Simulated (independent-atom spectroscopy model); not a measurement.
Data sheet for CeMn₂Si₂ from an independent-atom model

Density 5.713 g/cm³ (from a DFT-relaxed cell); formula mass 306 g/mol; mass fractions Ce 45.8 %, Mn 35.9 %, Si 18.3 %.

**X-ray fluorescence.** Simulated primary fluorescence of a thick homogeneous sample (Sherman equation, xraylib cascade cross sections); no secondary enhancement or detector response. Only a fixed set of main lines is modelled (Kα, Kβ; from Sc Lℓ, Lη, Lα, Lβ1-4,6,15, Lγ1-3; from Gd Mα and Mβ, which are rough), and Siegbahn partners within 80 eV are merged at their weighted mean. Lines under 1 keV or 0.3 % are left out.

Conditions: 30 keV photons, incidence 60°, take-off 40° from the surface.

```
energy (keV)  assignment  relative intensity  depth (μm)
       4.289       Ce Lℓ                0.98         3.5
       4.730       Ce Lη                0.54         4.4
       4.838    Ce Lα1,2                33.9         4.7
       5.263      Ce Lβ1                25.8         5.8
       5.276      Ce Lβ4                 7.7         5.9
       5.363      Ce Lβ3                12.2         6.1
       5.434      Ce Lβ6                0.41         6.3
       5.613   Ce Lβ2,15                 8.0         6.9
       5.895    Mn Kα1,2               100.0         3.8
       6.054      Ce Lγ1                 3.0         4.1
       6.335    Ce Lγ2,3                 2.7         3.6
       6.490    Mn Kβ1,3                13.3         3.8
```

The depth is the 1/e sampling depth of each line in this geometry.

**Electron-excited X-ray lines.** Simulated for a thin foil from relativistic binary-encounter-Bethe cross sections with tabulated yields, Coster-Kronig feeding and branching; no absorption or detector response. Only a fixed set of main lines is modelled (Kα, Kβ; from Sc Lℓ, Lη, Lα, Lβ1-4,6,15, Lγ1-3; from Gd Mα and Mβ, which are rough), and Siegbahn partners within 80 eV are merged at their weighted mean. Lines under 0.5 % are left out.

Conditions: 200 keV beam, spectrum up to 20 keV.

```csv
energy (keV),assignment,relative intensity
0.556,Mn Lℓ,8.4
0.568,Mn Lη,2.5
0.637,"Mn Lα1,2",63.2
0.648,Mn Lβ1,19.5
0.720,"Mn Lβ3,4",3.8
1.740,"Si Kα1,2",83.6
1.836,"Si Kβ1,3",2.3
4.289,Ce Lℓ,1.8
4.730,Ce Lη,0.56
4.838,"Ce Lα1,2",45.9
5.263,Ce Lβ1,20.3
5.276,Ce Lβ4,3.1
5.363,Ce Lβ3,4.7
5.613,"Ce Lβ2,15",7.4
5.895,"Mn Kα1,2",100.0
6.054,Ce Lγ1,3.4
6.335,"Ce Lγ2,3",1.8
6.490,"Mn Kβ1,3",13.4
```

**Electron mean free paths.** Calculated: TPP-2M for λ, Dirac partial waves of free atoms for elastic scattering, and the effective attenuation length L = λ(1 − 0.738 ω), ω being the single-scattering albedo. The TPP-2M gap parameter is set to 0, which shortens the paths if the solid is an insulator. Both formulas are extrapolated above 2 keV.

TPP-2M valence count per formula unit: 31; free-electron plasmon energy 21.9 eV.

```
energy (eV)  inelastic λ (nm)  elastic (nm)  transport (nm)  albedo  attenuation length (nm)
        107             0.504         0.263           0.786   0.390                    0.359
        200             0.654         0.357            1.14   0.365                    0.478
        300             0.825         0.440            1.59   0.342                    0.617
        500              1.15         0.578            2.64   0.304                    0.895
        608              1.32         0.644            3.30   0.286                     1.04
       1200              2.19         0.954            7.58   0.224                     1.83
       1400              2.47          1.05            9.26   0.211                     2.09
      10000              12.4          3.89             166   0.069                     11.7
```
